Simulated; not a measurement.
An input for a plane-wave PAW code:

```yaml
crystal:
  lattice:
    - [1.9566803909, -5.4014977881, 0.0]
    - [1.9566803909, 5.4014977881, 0.0]
    - [0.0, 0.0, 4.5260593852]
  atoms:
    - { symbol: Cm, position: [0.861398675, 0.138601325, 0.25], spin: 7.59 }
    - { symbol: Cm, position: [0.138601325, 0.861398675, 0.75], spin: 7.59 }
    - { symbol: Pt, position: [0.587070048, 0.412929952, 0.25] }
    - { symbol: Pt, position: [0.412929952, 0.587070048, 0.75] }
basis:
  ecutwfc: 420
  ecutrho_ratio: 4
kpoints:
  mp_grid: { grid: [6, 6, 4] }
hamiltonian:
  xc: pbe
  hubbard:
    sites:
      - { species: Cm, l: f, u_eff: 4.0, starting_ns: start.occupation_matrices }
    ns_hold: { iters: 6 }
scf:
  occupations: { method: gaussian, width: 0.05 }
  lower_state_search: "off"
output:
  forces: true
  stress: true
  eigenvalues: true
  populations: true
magnetization:
  spin_polarized: true
relax:
  f_tol: 0.01
  max_steps: 40
  cell: { stress_tol: 0.1, fix: [volume] }
```

The file start.occupation_matrices holds the open shells' occupation matrices from the run at the neighbouring geometry.

This is a trial structure made by placing the elements on a prototype's sites, so it needn't be the stable form.

Predict the main results.

Energy lowered by 0.1 meV/atom, pressure 0.0 GPa, gap on the mesh zero (metallic), site spin moments Cm 6.89 μB (PBE+U, scalar-relativistic).

What the program printed, in part:

```
Pt: projections on atomic orbitals take those of the free atom [Kr 4d10 4f14] 5s2 5p6 5d9 6s1, of charge +0.00 (hamiltonian.pseudopotentials.projection_atoms); the dataset's partial waves leave at most 9.1e-5 of an orbital's norm unspanned inside its sphere
hamiltonian.hubbard.sites[].starting_ns: atoms 0, 1 take their starting occupation matrices from start.occupation_matrices, whose run converged
Pseudopotentials: kind: paw
Pseudopotential: Cm, paw, valence charge 18, recommended cutoff 420 eV (normal), Cm.paw
Pseudopotential: Pt, paw, valence charge 18, recommended cutoff 420 eV (normal), Pt.paw
Crystal: 4 atoms, lattice volume = 95.672 Å³
Basis set: ecut = 420 eV, 1883 PW (Γ), exchange–correlation on 80×80×64 points (8 copies of the dense FFT grid, shifted against one another)
Bands: 53, of which v1, the nominal top of the filled ones, is band 36 counted from 1 (35 counted from 0)
Symmetry: 8 space group operations
Space group: Cmcm (ITA 63), of the structure as read, at distance tolerance 4.6e-5 Å
Magnetic group: BNS 63.457 (UNI 555), of the structure as read, at distance tolerance 4.6e-5 Å
k-points: 39 of 144
Initial density: superposition of atomic densities (chi_scale 0.1, normalization cell, long waves kept (reshape's long-wave potential 0.01 eV rms))
Starting moments: Σ|m| = 15.18 μB on 2 of 4 sites
Initial wavefunctions: pseudopotential atomic-orbital guess
Functional: x = pbe(κ = 0.804, μ = 0.21951), c = pbe(β = 0.06672)
```

SCF trace (energy estimate counted from the last row; the run made several SCF loops, for ionic steps, more bands or searches for a lower state, numbered loop.iteration):
```tsv
iteration	ΔE (eV)	density residual (eV)	M (μB)
1.1	-14.902	3.93e2	9.547
1.2	-2.2e-04	1.01e1	14.695
1.3	6.367	3.70e0	14.655
1.4	3.525	9.80e-2	14.634
1.5	1.805	6.04e-2	14.623
1.6	1.7e-03	3.07e-3	14.599
1.7	3.9e-04	3.94e-4	14.596
1.8	2.3e-04	5.72e-5	14.593
1.9	2.3e-04	3.71e-5	14.593
1.10	2.3e-04	6.61e-6	14.592
1.11	2.3e-04	1.04e-6	14.592
1.12	2.3e-04	5.61e-8	14.592
1.13	2.3e-04	1.25e-9	14.592
…	…	…	…
4.4	0.000	5.38e-11	14.593
4.5	0.000	1.54e-11	14.593
4.6	0.000	1.82e-12	14.593
4.7	0.000	1.15e-13	14.593
```

```
SCF converged after 7 iterations
Magnetization: 14.5932 μB (43.2966 up, 28.7034 down)
Absolute magnetization: 14.7621 μB (∫|ρ↑−ρ↓|, with the PAW one-centre terms)
Per-site moments (μB) at R_I (Å): [(6.88933, 1.22181), (6.88933, 1.22181), (-0.02409, 1.21585), (-0.02409, 1.21585)]
Free energy (F): -57438.395749 eV
E sigma→0 (E₀):  -57438.394888 eV
Entropy (-TS):   -0.001722 eV (-0.431 meV/atom)
Fermi energy:    17.070002 eV
--- Per-component energies (eV) ---
  E_band       = -393.486241
  E_kinetic    = 1991.600538
  E_local      = -7367.070905  (includes V_loc(G=0)·N_el)
  E_nonlocal   = 1960.785190
  E_hartree    = 2787.934962
  E_xc         = -877.492344
  E_vxc        = -992.328487  (∫ρ·V_xc dr)
  E_hubbard    = 0.374616  (on-site DFT+U / exact-exchange correction)
  E_vhub       = -27.514396  (the Hubbard potential's part of the band-sum identity)
  E_paw        = -46720.086010  (= ΣΔE_a)
  E_vpaw       = -1534.828503  (= ΣTr[D̂ρ^β])
  E_aug_tail   = 0.000400  (compensation charges beyond the density's cutoff)
  E_ewald      = -9214.440476
  E_smearing   = -0.001722  (= −TS)
  E_U(N_0), held occupations = 0.37461 eV
--- Specified on-site occupations, and those of the state reported ---
  electrons in the specified blocks: 14.1293 specified, 14.1318 found
  site 0 (l=f) ↓: largest change of an orbital's occupation 0.0005; electrons 0.0783 specified, 0.0803 found; spectral distance 0.0008
  site 1 (l=f) ↓: largest change of an orbital's occupation 0.0005; electrons 0.0783 specified, 0.0803 found; spectral distance 0.0008
  site 0 (l=f) ↑: largest change of an orbital's occupation 0.0002; electrons 6.9864 specified, 6.9856 found; spectral distance 0.0003
  site 1 (l=f) ↑: largest change of an orbital's occupation 0.0002; electrons 6.9864 specified, 6.9856 found; spectral distance 0.0003
--- Forces (eV/Å), atoms counted from 1 ---
  atom   1  Cm     0.00000000    -0.00254087     0.00000000
  atom   2  Cm     0.00000000     0.00254087     0.00000000
  atom   3  Pt     0.00000000    -0.00282837     0.00000000
  atom   4  Pt     0.00000000     0.00282837     0.00000000
--- Stress (GPa, compression-positive) ---
       -0.036893       0.000000       0.000000
        0.000000       0.021125       0.000000
        0.000000       0.000000       0.017187
  P = ⅓ Tr σ = 0.0005 GPa (0.005 kbar)
--- Relaxed structure (3 steps of the walk, 2 accepted, 1 SCFs on fresh bases) ---
  F+E_penalty+E_count = -57438.39574910 eV   max|allowed force component| = 2.828e-3 eV/Å   (the final SCF, on the basis selected at the relaxed cell)
  cell:  # Å, volume = 95.6719 Å³
    - [1.95323, -5.40523, 0.0]
    - [1.95323, 5.40523, 0.0]
    - [0.0, 0.0, 4.53092]
  atoms:
    - { symbol: Cm, position: [0.86120, 0.13880, 0.25000] }
    - { symbol: Cm, position: [0.13880, 0.86120, 0.75] }
    - { symbol: Pt, position: [0.58721, 0.41279, 0.25000] }
    - { symbol: Pt, position: [0.41279, 0.58721, 0.75] }
--- Löwdin populations: 4 sites ---
  site symbol       q [e]    m [muB]
     0     Cm     18.0141     7.3446
     1     Cm     18.0141     7.3446
     2     Pt     17.8928    -0.0671
     3     Pt     17.8928    -0.0671
```

For elements this heavy, spin–orbit coupling would shift levels and gaps; it isn't included here. Site moments are of spin, integrated over atomic spheres. No antiparallel order was tried. The k-mesh is coarse, so small energy differences aren't converged.

Timing: the PBE+U fixed-volume relaxation behind this (4 atoms in its input) took 2 min (wall time) on 2 threads (processor not recorded). The program was a development build.
